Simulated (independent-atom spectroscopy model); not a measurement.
## TbHg: microprobe k-ratios

Material: TbHg, density 11.883 g/cm³ (from a cell in the Crystallography Open Database). k-ratios are calculated against notional pure-element standards by Monte Carlo with 8000 tracks; absorption is included, secondary fluorescence is not, and H to Be give no line.

Beam 15 keV at normal incidence, take-off angle 52.5°.

| line | mass share (%) | k-ratio | k / mass fraction | escaping fraction | mean depth (nm) |
| --- | --- | --- | --- | --- | --- |
| Tb Lα | 44.2 | 0.447 | 1.01 | 0.95 | 110 |
| Hg Mα | 55.8 | 0.463 | 0.83 | 0.69 | 150 |

Run: 0.61 s of CPU time on 1 thread of Intel(R) Xeon(R) Processor @ 2.60GHz (shared host), peak memory 0.87 GiB. The time includes the standards where they had not yet been cached.
